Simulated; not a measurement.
## Al₃Ni₂: computed property card

Al3Ni2:
```xyz
5
Lattice="4.0430 0.0000 0.0000 -2.0215 3.5013 0.0000 0.0000 0.0000 4.9057" Properties=species:S:1:pos:R:3 pbc="T T T"
Al     0.0000     0.0000     0.0000
Al     0.0000     2.3342     3.1769
Al     2.0215     1.1671     1.7287
Ni     0.0000     2.3342     0.7190
Ni     2.0215     1.1671     4.1867
```

Space group P-3m1 (No. 164), La2O3 or Ni2Al3 type; conventional cell a = 4.0430 Å, b = 4.0430 Å, c = 4.9057 Å, α = 90.00°, β = 90.00°, γ = 120.00°.

Method: PBE (plane waves, PAW). Structure relaxed to zero pressure with the same functional. Other levels are named where they apply.

**Cell and energy**

```json
{
 "volume_per_atom": "13.89 Å³",
 "density": "4.74 g/cm³",
 "Formation energy from the elements (no fitted shifts)": "-0.61 eV/atom"
}
```

**Electronic structure**

```json
{
  "electronic_character": "metallic (no gap)",
  "Density of states at the Fermi level": "0.27 states/eV per atom (mean over ±0.08 eV)"
}
```

**Mechanics**

```json
{
  "Bulk modulus (Birch–Murnaghan fit)": "132 GPa",
  "Pressure derivative B′": "4.3",
  "Elastic constants (relaxed ions, GPa)": "C11 = 241, C12 = 83.5, C13 = 63.7, C14 = -1.7, C33 = 288, C44 = 87.7",
  "mechanical_stability": "stable (all eigenvalues of C positive)",
  "hill_bulk_and_shear_moduli": "132 and 87.4 GPa",
  "Young's modulus": "215 GPa",
  "Poisson's ratio": "0.23",
  "debye_temperature_from_the_elastic_constants": "589 K"
}
```

**Phonons**

```json
{
 "highest_zone_centre_frequency": "371 cm⁻¹",
 "zone_centre_stability": "no imaginary mode at Γ"
}
```

**Charges**

```json
{
  "bader_charges": "Al +1.51 to +1.64, Ni -2.33 e"
}
```

The first step of the workflow began from a Materials Project structure, measured or hypothetical; the Crystallography Open Database copy checked does not list it. Whether it is the stable phase at ambient conditions was not checked. The cell keeps a stress of up to 0.2 GPa. The cell was relaxed with PBE under the symmetry of its start. No spin polarisation was allowed. As this level gives no gap, shear constants depend on the k-mesh and smearing (Fermi–Dirac, 0.1 eV here). As this level gives no gap, phonon frequencies hold no LO–TO term and depend on the k-mesh and smearing (Fermi–Dirac, 0.1 eV here). Axis ratios of metals converge slowly with the k-mesh, so a and c are less sure than the volume. The references are the lowest solids computed at this level, not always the standard phases.

Potentials: the later of the program's two PAW sets.
